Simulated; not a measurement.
PbI₂:
Space group P3m1 (No. 156); a = b = 4.4658 Å, c = 20.4279 Å, α = β = 90.00°, γ = 120.00°

```csv
atom,site,symmetry,x,y,z
Pb,1a,3m.,0.0000,0.0000,0.6667
Pb,1b,3m.,0.3333,0.6667,0.3329
Pb,1b,3m.,0.3333,0.6667,0.0004
I,1c,3m.,0.6667,0.3333,0.4241
I,1c,3m.,0.6667,0.3333,0.0918
I,1b,3m.,0.3333,0.6667,0.5754
I,1a,3m.,0.0000,0.0000,0.9092
I,1a,3m.,0.0000,0.0000,0.2416
I,1c,3m.,0.6667,0.3333,0.7580
```

Relaxed at zero pressure with DFT-LDA with PAW potentials.

**Question.** The volume is raised by 3 % and shape and atoms relax at that volume. What pressure results, and how do the axes share the change?

**Answer.** -0.4 GPa; a 0.8 %, b 0.8 %, c 1.4 %; the energy rises by 2 meV/atom.

**Question.** The gap sampled on the k-mesh is 1.91 eV before. And after?

**Answer.** 1.99 eV.

**Question.** Give the new structure.

**Answer.** 
Space group P3m1 (No. 156); a = 4.5012 Å, b = 4.5012 Å, c = 20.7116 Å, α = 90.00°, β = 90.00°, γ = 120.00°

| atom | site | symmetry | x | y | z |
|---|---|---|---|---|---|
| Pb | 1a | 3m. | 0.0000 | 0.0000 | 0.6667 |
| Pb | 1b | 3m. | 0.3333 | 0.6667 | 0.3329 |
| Pb | 1b | 3m. | 0.3333 | 0.6667 | 0.0005 |
| I | 1c | 3m. | 0.6667 | 0.3333 | 0.4224 |
| I | 1c | 3m. | 0.6667 | 0.3333 | 0.0900 |
| I | 1b | 3m. | 0.3333 | 0.6667 | 0.5771 |
| I | 1a | 3m. | 0.0000 | 0.0000 | 0.9109 |
| I | 1a | 3m. | 0.0000 | 0.0000 | 0.2433 |
| I | 1c | 3m. | 0.6667 | 0.3333 | 0.7562 |

The phase is kept; no other phase was compared at this pressure.

The first step of the workflow began from a Materials Project structure, measured or hypothetical; the Crystallography Open Database files this formula in space group No. 156, but the cells were not matched. It is not the phase usual at ambient conditions (space group No. 164). The LDA relaxation kept the symmetry of its start; its stability against distortions is not shown here. A crystal of weakly bound layers computed without a dispersion correction: the cell and the soft elastic constants depend strongly on that. Scalar-relativistic: spin–orbit coupling is off unless named, which matters more the heavier the elements.

Potentials: the later of the program's two PAW sets.
